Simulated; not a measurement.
Zr₂NO₂:
```xyz
5
Lattice="3.2180 0.0000 0.0000 -1.6090 2.7869 0.0000 0.0000 0.0000 36.0000" Properties=species:S:1:pos:R:3 pbc="T T F"
O      0.0000     1.8579    15.6035
Zr     1.6090     0.9290    16.5794
N      0.0000     0.0000    17.8250
Zr     0.0000     1.8579    19.3740
O      0.0000     0.0000    20.3965
```
The run is spin-polarised; directions of the spins, atom by atom: 0 0 0 ↑ 0.
Free-standing layer in the xy plane with vacuum along z and no interaction between images.

Relaxed with r²SCAN+D4. Special points in fractions of this cell's reciprocal vectors: Γ (0.000, 0.000, 0.000); M (0.500, 0.000, 0.000); K (0.333, 0.333, 0.000).

### Question
List the band energies nearest the Fermi level at these points for DFT-r²SCAN+D4 with PAW potentials.

### Answer
In eV from the Fermi level; about four levels below and three above (degenerate sets whole), none deeper than 8.9 eV; points with the same levels are listed once.

| k | below | above |
|---|---|---|
| Γ ↑ | -5.44 -5.44 -3.50 -3.50 -3.43 | 1.02 1.18 1.18 |
| M ↑ | -4.68 -3.86 -3.37 -0.81 | 1.48 2.97 3.38 |
| K ↑ | -4.47 -4.34 -3.54 -0.55 | 1.96 2.02 2.06 |
| Γ ↓ | -5.25 -5.25 -3.44 -3.44 -3.33 | 1.24 1.24 1.88 |
| M ↓ | -4.55 -3.80 -3.26 -0.13 | 1.95 3.10 3.53 |
| K ↓ | -4.85 -4.28 -4.22 -3.43 | 0.52 2.08 2.13 |

Space group P3m1 (M2XT2 MXene (mixed sites)-type). The layer was typed in or built on a layer type; whether it exists free-standing was not checked. The cell was relaxed with r²SCAN+D4 under the symmetry of its start; whether a distortion lowers the energy is not shown. Magnetic state: ferromagnetic, the only order run, not a proven ground state. Other orbital occupations within this spin state were not tried. No Hubbard U is applied. Spin–orbit coupling is left out wherever it is not named.

Potentials: the later of the program's two PAW sets.
